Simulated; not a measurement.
The relaxed structure here is a generated cell of InSb: the first start was made by placing the elements on the sites of a structure type, and the end was not matched to a known phase here, so it may be hypothetical. Known forms of InSb include space group No. 216.

The end point of a relaxation of InSb. Space group P-6m2 (No. 187), AFLOW prototype AB_hP2_187_d_a (B_h, as in WC). Computed with PBE (plane waves to 420 eV, PAW, scalar-relativistic).

```cif
data_InSb
_chemical_formula_sum 'In1 Sb1'
_space_group_name_H-M_alt 'P-6m2'
_space_group_IT_number 187
_space_group_name_Hall 'P -6 2'
_cell_length_a 4.31303
_cell_length_b 4.31303
_cell_length_c 3.75196
_cell_angle_alpha 90.000
_cell_angle_beta 90.000
_cell_angle_gamma 120.000
loop_
_atom_site_label
_atom_site_type_symbol
_atom_site_symmetry_multiplicity
_atom_site_Wyckoff_symbol
_atom_site_fract_x
_atom_site_fract_y
_atom_site_fract_z
_atom_site_occupancy
In1 In 1 a 0.00000 0.00000 0.00000 1
Sb1 Sb 1 d 0.33333 0.66667 0.50000 1
```

For InSb, the volume per atom is 30.22 Å³ and the band gap is no gap (metallic). The density of states at the Fermi level comes out as about 0.44 states/eV/atom (0.05 eV Fermi–Dirac broadening, 13×13×12 k-mesh) and the shortest distances is In–Sb 3.12 Å. The k-mesh comes out as 13×13×12.

Band energies at high-symmetry points (eV from the Fermi level; labels of this space group; no spin-orbit coupling), from −5 eV up to 3.5 eV:

| point | energies |
|---|---|
| Γ | -1.45 -0.46 -0.46 -0.11 3.49 3.49 |
| M | -1.94 0.24 1.38 |
| K | -3.77 1.67 |
| A | 0.94 0.94 2.63 2.91 |
| L | -4.59 -3.46 -2.96 0.18 2.35 3.24 |
| H | -3.68 -3.57 -3.31 -1.41 0.09 |

No spin polarisation in the result.

The run could not lose the symmetry of its start: the end is stationary, and may be a saddle point rather than a minimum.

All atoms sit on sites fixed by symmetry, so only the cell could relax.
